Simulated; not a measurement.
MgBr₂:
```xyz
3
Lattice="3.8832 0.0000 0.0000 -1.9416 3.3630 0.0000 0.0000 0.0000 7.2698" Properties=species:S:1:pos:R:3 pbc="T T T"
Mg     0.0000     0.0000     0.0000
Br     0.0000     2.2420     1.5070
Br     1.9416     1.1210     5.7628
```

Relaxed with PBE. Special points in fractions of this cell's reciprocal vectors: Γ (0.000, 0.000, 0.000); M (0.500, 0.000, 0.000); K (0.333, 0.333, 0.000); A (0.000, 0.000, 0.500); L (0.500, 0.000, 0.500); H (0.333, 0.333, 0.500).

**Question.** List the band energies nearest the valence-band maximum at these points for PBE (plane waves, PAW).

**Answer.** In eV from the valence-band maximum; about four levels below and three above (degenerate sets whole), none deeper than 8.9 eV; points with the same levels are listed once.

```
k                          below           above
-  -----------------------------  --------------
Γ    -0.33 -0.33 -0.18 0.00 0.00  4.47 6.10 8.66
M        -1.17 -1.06 -0.51 -0.37  5.47 6.82 7.43
K  -2.18 -2.18 -1.58 -0.62 -0.62  6.20 8.60 8.60
A        -0.32 -0.32 -0.01 -0.01  5.21 5.99 8.22
L        -1.04 -1.00 -0.51 -0.40  5.39 6.74 7.46
H  -2.25 -2.25 -1.63 -0.49 -0.49  6.49 7.83 7.83
```

Space group P-3m1 (CdI2 type). The workflow started from an entry of the Crystallography Open Database (COD). Whether it is the stable phase at ambient conditions was not checked. The PBE relaxation kept the symmetry of its start; whether a distortion lowers the energy is not shown. The volume lies over 15 % above that of the usual cell of this phase: another minimum, or an error of the functional. A crystal of weakly bound layers computed without a dispersion correction: the cell and the soft elastic constants depend strongly on that. Spin–orbit coupling is left out wherever it is not named.

Potentials: the later of the program's two PAW sets.
